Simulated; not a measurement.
An input:

Input:
```yaml
crystal:
  lattice:
    - [0.0, 2.165, 2.165]
    - [2.165, 0.0, 2.165]
    - [2.165, 2.165, 0.0]
  atoms:
    - { symbol: Be, position: [0.25, 0.25, 0.25] }
    - { symbol: Be, position: [0.75, 0.75, 0.75] }
    - { symbol: C, position: [0.0, 0.0, 0.0] }
kpoints:
  mp_grid: { grid: [9, 9, 9] }
basis: { xc_grid: 2 }
hamiltonian:
  xc: pbesol
  pseudopotentials: { kind: paw }
scf:
  occupations: { method: gaussian, width: 0.05 }
relax:
  f_tol: 0.02
  max_steps: 150
  cell: {}
output: { eigenvalues: true }
```

Q: How many symmetry operations and irreducible k-points will the run report?

A: 48 operations, 35 of 729 k-points.

Q: With a cutoff of 420 eV, how many plane waves at Γ in the starting cell, before it relaxes?

A: 411.

It took about 4 core-seconds (a rough figure) on shared server cores.

Space group Fm-3m (fluorite or antifluorite type). Symmetry was held in the PBEsol relaxation.

Potentials: the later of the program's two PAW sets.

The program is a plane-wave DFT code.
